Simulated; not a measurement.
PbS:
```cif
data_Pb2S2
_chemical_formula_sum 'Pb2 S2'
_space_group_name_H-M_alt 'P 1'
_space_group_IT_number 1
_cell_length_a 5.09787
_cell_length_b 5.09787
_cell_length_c 4.12752
_cell_angle_alpha 90.000
_cell_angle_beta 90.000
_cell_angle_gamma 90.000
loop_
_space_group_symop_operation_xyz
  'x, y, z'
loop_
_atom_site_label
_atom_site_type_symbol
_atom_site_fract_x
_atom_site_fract_y
_atom_site_fract_z
_atom_site_occupancy
Pb1 Pb 0.50000 0.00000 0.30407 1
Pb2 Pb 0.00000 0.50000 0.69593 1
S1 S 0.00000 0.00000 0.00000 1
S2 S 0.50000 0.50000 0.00000 1
```

This is the r²SCAN+D4-relaxed structure.

Q: All from DFT-r²SCAN+D4 with PAW potentials, unless another level is named. Estimate the Bader charges.

A: Pb +1.02, S -1.02 e.

Space group P4/nmm. The cell is a constructed one: a structure type filled with these elements; neither database checked (COD, Materials Project) lists it. It is not the phase usual at ambient conditions (space group No. 225). Symmetry was held in the r²SCAN+D4 relaxation; its stability against distortions is not shown here. Spin–orbit coupling is left out wherever it is not named.

Potentials: the later of the program's two PAW sets.
